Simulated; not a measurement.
BN:
```cif
data_B4N4
_chemical_formula_sum 'N4 B4'
_space_group_name_H-M_alt 'Fm-3m'
_space_group_IT_number 225
_space_group_name_Hall '-F 4 2 3'
_cell_length_a 3.45942
_cell_length_b 3.45942
_cell_length_c 3.45942
_cell_angle_alpha 90.000
_cell_angle_beta 90.000
_cell_angle_gamma 90.000
loop_
_atom_site_label
_atom_site_type_symbol
_atom_site_symmetry_multiplicity
_atom_site_Wyckoff_symbol
_atom_site_fract_x
_atom_site_fract_y
_atom_site_fract_z
_atom_site_occupancy
N1 N 4 a 0.00000 0.00000 0.00000 1
B1 B 4 b 0.50000 0.50000 0.50000 1
```
(The calculation used a cell of 2 atoms; values per cell refer to that cell.)

This is the LDA-relaxed structure.

All from the unnamed program at the LDA level (PAW), unless another level is named. Estimate the electronic dielectric constant ε∞ (DFPT).

8.40.

Next, the Born charges (a third of the trace)?

N -3.83, B +3.83 e.

The cell is a constructed one: a structure type filled with these elements; neither database checked (COD, Materials Project) lists it. It is not the phase usual at ambient conditions (space group No. 186, 194, 216). The LDA relaxation kept the symmetry of its start. At this level the phase is dynamically unstable (imaginary phonons).

Potentials: the later of the program's two PAW sets.
